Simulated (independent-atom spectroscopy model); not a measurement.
Simulated: angle-resolved photoelectron peak ratio of a uniform film on a substrate, with effective attenuation lengths from TPP-2M inelastic mean free paths (nominal band gaps) corrected for elastic scattering by the single-scattering albedo, Dirac-Hartree-Slater cross sections, magic-angle geometry in the dipole approximation. Angles are from the surface normal. Film Cu (8.51 g/cm³) on Si (2.33 g/cm³), photon energy 1253.6 eV, peaks Cu 2p3/2 (film) and Si 2s (substrate).

Attenuation lengths: 0.513 nm for the film peak in the film, 1.35 nm for the substrate peak in the film and 2.33 nm in the substrate.

**Question.** The model is R = R∞·[1 − exp(−d/(L_f cos θ))]/exp(−d/(L_s cos θ)), with L_f and L_s the lengths of the film and substrate peaks in the film, and R∞ = 6.567 the ratio of the two bulk signals. How thick is the film?

```
emission angle (°)  film/substrate ratio
                 0                  9.72
                10                  9.88
                20                  10.4
                30                  11.3
                40                  12.9
                45                  14.1
                50                  15.7
                55                  18.0
```

**Answer.** d = 0.83 nm. At normal emission 1 − exp(−d/L_f) = 0.802 and exp(−d/L_s) = 0.541, which gives R ≈ 9.72.
